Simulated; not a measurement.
ZrO$_{2}$:
Space group Pca2₁ (No. 29); a = 5.257 Å, b = 5.050 Å, c = 5.070 Å, α = β = γ = 90.00°

```tsv
atom	site	symmetry	x	y	z
Zr	4a	1	0.0313	0.2672	0.2527
O	4a	1	0.3672	0.0700	0.3913
O	4a	1	0.2679	0.5382	0.0000
```

Relaxed with PBEsol.

### Question
Decompose the optical modes at the zone centre into irreducible representations, and say which are infrared and Raman allowed.

### Answer
Point group mm2: Γ_opt = 8A1 + 9A2 + 8B1 + 8B2. Infrared: A1, B1, B2. Raman: A1, A2, B1, B2.

### Question
Assign frequencies (DFPT, PBEsol (plane waves, PAW); without the LO–TO term).

### Answer
A1 124, A2 166, B1 166, A2 183, A1 183, B2 184, A2 192, B2 230, B1 252, A1 292, B1 293, A2 300, B2 304, A1 322, B2 330, B1 338, A1 352, A1 371, B1 387, A2 388, B2 389, A1 443, B1 457, A2 461, B2 498, B2 530, A2 554, A1 560, B1 604, A2 624, A2 655, B1 667, B2 711 cm⁻¹.

Subscripts of B labels follow the axes of the standard setting.

Space group Pca2_1. Symmetry was held in the PBEsol relaxation. No spin polarisation was allowed.

Potentials: the later of the program's two PAW sets.
